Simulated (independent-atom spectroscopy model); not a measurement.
**X-ray reflectivity of Ru / Cu / Nb₂O₅ / VO₂ / InP**

Model calculation of the specular X-ray reflectivity by Parratt recursion with Névot-Croce roughness and Henke factors; no beam divergence or background; θ is the grazing angle of incidence, not 2θ. Photon energy 8047.8 eV; layers from the top.

```tsv
layer	density (g/cm³)	thickness (nm)	roughness of its top (nm)
Ru	11.1	3.69	0.95
Cu	8.16	6.02	0.76
Nb₂O₅	4.32	37.3	0.58
VO₂	4.21	5.96	0.87
InP	4.81	substrate	0.52
```

(θ (°), log₁₀ R): (0.070, -0.01), (0.090, -0.01), (0.110, -0.02), (0.130, -0.02), (0.150, -0.02), (0.170, -0.03), (0.190, -0.03), (0.210, -0.04), (0.230, -0.04), (0.250, -0.05), (0.270, -0.06), (0.290, -0.07), (0.310, -0.10), (0.330, -0.14), (0.350, -0.17), (0.370, -0.23), (0.390, -0.28), (0.410, -0.36), (0.430, -0.47), (0.450, -0.57), (0.470, -0.71), (0.490, -0.88), (0.510, -1.04), (0.530, -1.21), (0.550, -1.41), (0.570, -1.54), (0.590, -1.60), (0.610, -1.68), (0.630, -1.71), (0.650, -1.68), (0.670, -1.68), (0.690, -1.72), (0.710, -1.74), (0.730, -1.75), (0.750, -1.79), (0.770, -1.87), (0.790, -1.94), (0.810, -2.00), (0.830, -2.09), (0.850, -2.22)

The reflectivity stays below one half from 0.41° on. Away from its ends the grid shows 1 minimum deeper than 0.02 in log₁₀ R, and log₁₀ R is -2.2 at 0.85°.
